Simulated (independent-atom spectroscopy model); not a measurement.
**Electron backscattering and penetration of Li₂V₂OF₆**

Material: Li₂V₂OF₆, density 2.856 g/cm³ (from a DFT-relaxed cell). Monte Carlo simulation with 6000 electron tracks, free-atom Dirac elastic cross sections and the Joy-Luo stopping power; no straggling, secondaries or channelling.

Beam tilt 45° from the normal.

```
beam (keV)  backscatter coefficient  mean exit energy / beam energy  depth holding 99 % of tracks (nm)  median deposition depth (nm)  radius holding 90 % of exits (nm)
         3                     0.26                            0.65                                120                            37                                 81
         5                     0.27                            0.66                                280                            85                                200
         7                     0.27                            0.66                                490                           150                                340
```

Run: 0.46 s of CPU time on 1 thread of Intel(R) Xeon(R) Processor @ 2.60GHz (shared host), peak memory 0.87 GiB.
